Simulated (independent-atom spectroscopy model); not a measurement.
Calculated for a thin film: kinematic factor at the mean atomic weight, Rutherford cross section in the laboratory frame with L'Ecuyer screening, area = atoms × cross section. Energy loss, isotope splitting and nuclear resonances are left out, resolution is ideal, and atoms about as light as the ion give no peak. Conditions: 2 MeV ⁴He ions, scattering angle 150°.

Problem. Which composition gives this spectrum?

```tsv
energy (keV)	relative intensity
1252	28.5
1711	100.0
```

In this model the signal per atom, relative to the largest, is 0.142 for the peak at 1252, 1.00 for the peak at 1711.

A. MoS₂
B. Mo₂S₃
C. Mo₂S
D. Mo₃S₄

Solution. A. Assignments: 1252 S, 1711 Mo. Intensity over signal per atom gives S 28.5/0.142 ≈ 200, Mo 100.0/1.00 ≈ 100, in the ratio 2 : 1.
